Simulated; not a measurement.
Input file for the program:

Input:
```yaml
crystal:
  lattice:
    - [3.1832809394, 0.0, 0.0]
    - [-1.5916404697, 2.7568021609, 0.0]
    - [0.0, 0.0, 5.1180572584]
  atoms:
    - { symbol: Zr, position: [0.3333333333, 0.6666666667, 0.75] }
    - { symbol: Zr, position: [0.6666666667, 0.3333333333, 0.25] }
kpoints:
  mp_grid: { grid: [15, 15, 8] }
  band_path:
    path:
      - [[0.0, 0.0, 0.0], [0.5, 0.0, 0.0], [0.3333333333, 0.3333333333, 0.0], [0.0, 0.0, 0.0], [0.0, 0.0, 0.5], [0.5, 0.0, 0.5], [0.3333333333, 0.3333333333, 0.5], [0.0, 0.0, 0.5]]  # Γ-M-K-Γ-A-L-H-A
      - [[0.5, 0.0, 0.5], [0.5, 0.0, 0.0]]  # L-M
      - [[0.3333333333, 0.3333333333, 0.5], [0.3333333333, 0.3333333333, 0.0]]  # H-K
    npoints: 12
basis: { xc_grid: 2 }
hamiltonian:
  xc: pbesol
  pseudopotentials: { kind: paw }
scf:
  n_extra_bands: 8
  convergence: { dr2_threshold: 0.0000000001 }
  occupations: { method: gaussian, width: 0.1 }
checkpoint: { write: metal.run }
output:
  forces: true
  stress: true
  eigenvalues: true
  cutoff_correction: 700 eV
  dos:
    e_range: [-15.0, 12.0]
    de: 0.05
    nscf_kmesh: { grid: [22, 22, 12] }
    projected: { site_lists: { cell: [Zr] } }
```

Output (shortened):

```
Pseudopotential: Zr, paw, valence charge 12
Functional definition: PBEsol
Crystal: 2 atoms, lattice volume = 44.914 Å³
Basis set: ecut = 420 eV, 881 PW (Γ), exchange–correlation on 48×48×72 points (8 copies of the dense FFT grid, shifted against one another)
Bands: 20, of which v1, the nominal top of the filled ones, is band 12 counted from 1 (11 counted from 0)
Symmetry: 24 space group operations
Space group: P63/mmc (ITA 194), of the structure as read, at distance tolerance 3.6e-5 Å
k-points: 135 of 1800
SCF iter   1: F=—  HF=-8257.277383 eV  |F-HF|=—  |Δ(HF+E_count)|=         —  Δρ=3.43e-3  dr2=2.03e-3  ethr=1.77e-3  ⟨swp⟩=5.0  Hψ=11014  notcnv=0  defer=2
preconditioner: auto → Kerker (q_TF=auto, 2.458 Å⁻¹)
SCF iter   2: F=—  HF=-8257.276422 eV  |F-HF|=—  |Δ(HF+E_count)|=   9.61e-4  Δρ=2.01e-3  dr2=7.08e-4  ethr=8.46e-6  ⟨swp⟩=2.8  Hψ=5223  notcnv=0  defer=3
SCF iter   3: F=—  HF=-8257.276507 eV  |F-HF|=—  |Δ(HF+E_count)|=   8.55e-5  Δρ=1.82e-4  dr2=1.25e-5  ethr=2.95e-6  ⟨swp⟩=2.1  Hψ=2900  notcnv=0  defer=3
SCF iter   4: F=—  HF=-8257.276500 eV  |F-HF|=—  |Δ(HF+E_count)|=   7.74e-6  Δρ=7.31e-5  dr2=1.62e-6  ethr=5.22e-8  ⟨swp⟩=2.9  Hψ=3972  notcnv=0  defer=3
SCF iter   5: F=—  HF=-8257.276498 eV  |F-HF|=—  |Δ(HF+E_count)|=   1.10e-6  Δρ=1.04e-5  dr2=3.56e-8  ethr=6.74e-9  ⟨swp⟩=2.5  Hψ=3901  notcnv=0  defer=3
SCF iter   6: F=—  HF=-8257.276498 eV  |F-HF|=—  |Δ(HF+E_count)|=   4.89e-9  Δρ=2.78e-6  dr2=1.98e-9  ethr=1.48e-10  ⟨swp⟩=1.5  Hψ=2592  notcnv=0  defer=3
SCF iter   7: F=-8257.276498 eV  HF=-8257.276498 eV  |F-HF|=5.46e-12  |Δ(HF+E_count)|=  5.17e-10  Δρ=2.13e-7  dr2=1.66e-11  ethr=1.00e-12  ⟨swp⟩=6.0  Hψ=11664  notcnv=0
SCF 1 converged in 7 iterations: F = -8257.276498 eV  dr2 = 1.66e-11
NSCF: frozen V_eff on 111 k-points
NSCF: frozen V_eff on 364 k-points
SCF converged after 7 iterations
Free energy (F): -8257.276498 eV
Harris-Foulkes:  -8257.276498 eV  (|F-HF|=5.46e-12)
Internal energy: -8257.266274 eV  (E = F + TS)
E sigma→0 (E₀):  -8257.271386 eV
Entropy (-TS):   -0.010224 eV (-5.112 meV/atom)
Estimated correction to a cutoff of 700 eV: -0.000648 eV
Fermi energy:    14.483271 eV
--- Per-component energies (eV) ---
  E_band       = -180.463996
  E_kinetic    = 666.864642
  E_local      = -1222.574838  (includes V_loc(G=0)·N_el)
  E_nonlocal   = 164.753446
  E_hartree    = 377.531960
  E_xc         = -320.959443
  E_vxc        = -380.750158  (∫ρ·V_xc dr)
  E_paw        = -5800.617971  (= ΣΔE_a)
  E_vpaw       = -163.821156  (= ΣTr[D̂ρ^β])
  E_aug_tail   = 0.000048  (compensation charges beyond the density's cutoff)
  E_ewald      = -2122.595558
  E_core_change = 0.331441  (= ΣΔE_core)
  E_smearing   = -0.010224  (= −TS)
  E_closure    = 0.000000  (closes the sum)
  Σ components = -8257.276498   (vs F -8257.276498, Δ=0.00e0)
  [band-id]    e_kinetic+e_local+e_nonlocal+2·e_hartree+e_vxc+e_vpaw+e_augmentation_tail = -180.464098   (vs E_band -180.463996, Δ=-1.02e-4)
--- Forces (eV/Å), atoms counted from 1 ---
  atom   1  Zr     0.00000000     0.00000000     0.00000000
  atom   2  Zr     0.00000000     0.00000000     0.00000000
  max |Σ_I F_I| component: 9.25e-18 eV/Å
--- Stress (GPa, compression-positive) ---
        0.001937       0.000000       0.000000
        0.000000       0.001937       0.000000
        0.000000       0.000000      -0.001848
  P = ⅓ Tr σ = 0.0007 GPa (0.007 kbar)
--- Band table (eV; the first three rows and the last of 135) ---
  k-point 0: bands = ["-34.1881", "-34.0127", "-12.8042", "-11.8210", "-11.8210", "-11.6830", "-11.6691", "-11.6691", "8.7374", "11.3249", "15.3443", "15.3443", "15.4074", "15.7160", "16.0521", "16.0521", "16.7315", "16.7315", "19.0941", "19.0941"]
  k-point 1: bands = ["-34.1815", "-34.0195", "-12.7644", "-11.8153", "-11.8153", "-11.7290", "-11.6750", "-11.6750", "8.8725", "11.3206", "15.2782", "15.2782", "15.3046", "15.4637", "15.9533", "15.9533", "16.9323", "16.9323", "19.1325", "19.1325"]
  k-point 2: bands = ["-34.1628", "-34.0388", "-12.6500", "-11.8584", "-11.7990", "-11.7990", "-11.6916", "-11.6916", "9.2580", "11.2559", "14.9264", "15.0340", "15.1815", "15.1815", "15.7188", "15.7188", "17.4147", "17.4147", "19.1521", "19.1521"]
  k-point 134: bands = ["-33.9847", "-33.9847", "-12.5481", "-12.5481", "-12.3005", "-12.3005", "-11.8628", "-11.8628", "12.9489", "12.9489", "13.1531", "13.1531", "14.4840", "14.4840", "16.5334", "16.5334", "19.0823", "19.0823", "22.8759", "22.8759"]
```

Cost: about 22 core-seconds (a rough figure) on shared cores.

Space group P6_3/mmc (hcp (Mg type)). The PBEsol relaxation kept the symmetry of its start. The run is not spin-polarised. Scalar-relativistic: spin–orbit coupling is off unless named, which matters more the heavier the elements.

Potentials: the later of the program's two PAW sets.

The program is a plane-wave DFT code.
